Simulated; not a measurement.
Molecular dynamics on a 1×1×1 supercell (4 atoms) of MgSiSb2 (ordering on zincblende), relaxed with r2SCAN. Forces come from PBE in a PAW code: a Langevin thermostat at fixed volume, 1300 K, steps of 1 fs. Classical nuclei, no spin polarisation; a few dozen steps show the first response, not equilibrium. The structure comes from a prototype and may be hypothetical.

```yaml
crystal:
  lattice:
    - [2.2016958404, 1.2711496861, 7.3392537956]
    - [-2.2016958404, 1.2711496861, 7.3392537956]
    - [0.0, -2.5422993723, 7.3392537956]
  atoms:
    - { symbol: Mg, position: [1.0048735036, 0.0048735036, 0.0048735036] }
    - { symbol: Si, position: [0.4928183653, 0.4928183653, 0.4928183653] }
    - { symbol: Sb, position: [0.3793103081, 0.3793103081, 0.3793103081] }
    - { symbol: Sb, position: [0.872997823, 0.872997823, 0.872997823] }
kpoints:
  mp_grid: { grid: [4, 4, 4] }
hamiltonian:
  xc: pbe
scf:
  occupations: { method: fermi_dirac, width: 0.112 }
md:
  ensemble: nvt_langevin
  temperature: 1300
  timestep: 1.0
  n_steps: 20
  initial_velocities: maxwell_boltzmann
  seed: 2357
```

Command: `dft run input.yaml --threads 4 --pin off --max-ram 3686MiB --backend cpu --events-out ev --progress --plain --runs-dir out`. It took 48 s on 4 threads of Arm Neoverse V1, with other jobs on the host, load about 0.9 per core; peak host memory 0.5 GiB.

```tsv
step	t (fs)	T (K)	free energy F from step 0 (meV/atom)	kinetic energy (meV/atom)	largest force (eV/Å)
0	0	975	0.0	126.0	0.49
1	1	893	-0.3	115.4	0.43
2	2	927	-0.2	119.9	0.39
3	3	810	0.3	104.7	0.36
4	4	859	0.9	111.0	0.36
5	5	952	1.7	123.0	0.42
6	6	869	2.6	112.3	0.48
7	7	896	3.7	115.8	0.53
8	8	937	5.1	121.1	0.60
9	9	1031	7.0	133.3	0.68
10	10	969	9.2	125.2	0.77
11	11	1087	11.8	140.5	0.86
12	12	1051	14.9	135.8	0.96
13	13	1032	18.2	133.4	1.06
14	14	919	21.6	118.8	1.15
15	15	997	25.2	128.8	1.25
16	16	942	29.0	121.8	1.36
17	17	909	32.7	117.5	1.45
18	18	728	36.0	94.1	1.54
19	19	833	39.3	107.7	1.63
20	20	902	42.7	116.6	1.72
```

The temperature starts at 975 K, is lowest at step 18 (728 K, 18 fs) and ends at 902 K. The thermostat hasn't had time to restore it. The first value is 3/4 of the setting, since velocities are drawn without the motion of the centre of mass and T is counted over all atoms. 

Positions (Å) and forces (eV/Å) at step 20:
```
Mg   2.238   1.351   7.512    -0.083  -1.575  -0.635
Si   0.016   0.111  10.895    -0.280  -0.223  -0.160
Sb   0.014  -0.111   8.351     0.083   1.639   0.500
Sb  -0.042   0.084  19.203     0.281   0.159   0.295
```
